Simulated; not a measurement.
# YTe: a sublattice moved along a line

Theory: DFT PBE, scalar-relativistic, plane waves, PAW. Settings: plane waves to 420 eV, k-mesh 14×14×14 (Γ-centred), Gaussian smearing 0.15 eV. No spin polarisation. Energies are free energies at this smearing, counted from the undisturbed cell; pressure is positive in compression.

The undisturbed cell (as given, not relaxed at this level; it stands at 2.4 GPa, and it needn't be the usual structure):

```
CELL_PARAMETERS angstrom
0.00000 3.04750 3.04750
3.04750 0.00000 3.04750
3.04750 3.04750 0.00000
ATOMIC_POSITIONS crystal
Y 0.00000 0.00000 0.00000
Te 0.50000 0.50000 0.50000
```

Every Te atom is moved by x along the Cartesian unit vector (0.000, -0.707, -0.707); the cell and all other atoms stay fixed. The cell is metallic on the mesh throughout.

```csv
x (Å),ΔE (meV/cell)
-0.2000,122.0
-0.1000,30.3
0.0000,0.0
0.1500,68.4
```

**Question.** Predict the force along x on the moved atoms (eV/Å) at each point.

**Answer.**
```tsv
x (Å)	force along x on the moved atoms (eV/Å)
-0.2000	1.23
-0.1000	0.61
0.0000	0.00
0.1500	-0.92
```

Time and hardware: 4 of the runs behind this (PBE single point; inputs of 2 atoms) took 7.5 to 47 s of wall time each, on one thread (processor not recorded). Launch command: `dft run input.yaml --threads 1 --pin off --max-ram 1228MiB --backend cpu --events-out ev --progress --plain --runs-dir out`. The program was a development build.
